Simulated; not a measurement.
One crystal and one scan (scan of one atom of the cell) at two levels, PBE-D3(BJ) (plane waves to 420 eV, PAW, scalar-relativistic) and r2SCAN+rVV10 (plane waves to 500 eV, PAW, scalar-relativistic), each from its own relaxed cell and on its own mesh. The cell shown is that of PBE-D3(BJ).

ZrS2 (CdI2 type)

```xyz
3
Lattice="3.6348 0.0000 0.0000 -1.8174 3.1478 0.0000 0.0000 0.0000 5.7197" Properties=species:S:1:pos:R:3 pbc="T T T"
Zr     0.0000     0.0000     0.0000
S      0.0000     2.0986     1.4604
S      1.8174     1.0493     4.2592
```

Scan: atom 3 (S, nearest neighbour Zr at 2.557 Å; its periodic images, 3.6 Å or more away, move with it) is displaced along Cartesian z, direction (0.000, 0.000, 1.000) in Cartesian axes, by s. The other atoms stay.

E stands for the smeared free energy. ZrS2 is run without spin polarisation. ZrS2 was relaxed with its symmetry unable to fall. As the smearing reaches across the gap at some points, energies and forces of such displacements shift with the k mesh and the smearing. Both scans cover s from -0.770 to 0.770 Å.

ΔE (meV/cell), each from the undisplaced structure of its own level:

```
s (Å)   PBE-D3(BJ)  r2SCAN+rVV10
------  ----------  ------------
-0.770        2178      withheld
-0.616        1504          1552
-0.462         905           929
-0.308         425           434
-0.154         111           113
0.000            0             0
0.154          118           120
0.308          481           486
0.462         1089          1096
0.616         1923          1927
0.770         2938          2931
```

Q: Estimate the r2SCAN+rVV10 value at -0.770 from the PBE-D3(BJ) value there and the ratio of the two levels in the two nearest given rows on that side of the minimum.

A: At -0.616 and -0.462 the ratio r2SCAN+rVV10/PBE-D3(BJ) averages 1.029, which gives 1.029 × 2178 = 2241 meV/cell. The calculation gives 2256 meV/cell, +3.6 % against PBE-D3(BJ).

(For displaced atoms, the force is minus the slope of the energy, and its curvature is a force constant, which sets phonon frequencies.)
